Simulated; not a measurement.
Q: Be$_{2}$B (fluorite or antifluorite type, Fm-3m) is relaxed with DFT-PBEsol with PAW potentials. What lattice parameters of the conventional cell result?

A: a = 4.553 Å.

Q: Is it a metal or does it have a gap at this level?

A: No gap at this level.

The workflow started from an entry of the Crystallography Open Database (COD). Its standing as an ambient phase is unchecked. The PBEsol relaxation kept the symmetry of its start; whether a distortion lowers the energy is not shown.

Potentials: the later of the program's two PAW sets.
